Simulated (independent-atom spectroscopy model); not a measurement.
## X-ray reflectivity of IrO₂ / SrTiO₃

Model calculation of the specular X-ray reflectivity by Parratt recursion with Névot-Croce roughness and Henke factors; no beam divergence or background; θ is the grazing angle of incidence, not 2θ. Photon energy 8047.8 eV; layers from the top.

```csv
layer,density (g/cm³),thickness (nm),roughness of its top (nm)
IrO₂,11.27,6.53,0.85
SrTiO₃,5.12,substrate,0.84
```

```tsv
θ (°)	log₁₀ R
0.1	-0.02
0.15	-0.03
0.2	-0.04
0.25	-0.05
0.3	-0.09
0.35	-0.22
0.4	-0.37
0.45	-0.55
0.5	-0.77
0.55	-1.03
0.6	-1.34
0.65	-1.70
0.7	-2.13
0.75	-2.63
0.8	-3.04
0.85	-3.07
0.9	-2.96
0.95	-2.90
1	-2.91
1.05	-2.98
1.1	-3.11
1.15	-3.28
1.2	-3.51
1.25	-3.78
1.3	-4.12
1.35	-4.53
1.4	-4.93
1.45	-5.08
1.5	-4.98
1.55	-4.89
1.6	-4.86
1.65	-4.90
1.7	-4.99
1.75	-5.13
1.8	-5.32
1.85	-5.55
1.9	-5.84
1.95	-6.19
2	-6.62
2.05	-7.06
```

The reflectivity stays below one half from 0.4° on. Away from its ends the grid shows 2 minima deeper than 0.02 in log₁₀ R, and log₁₀ R is -7.1 at 2.05°.
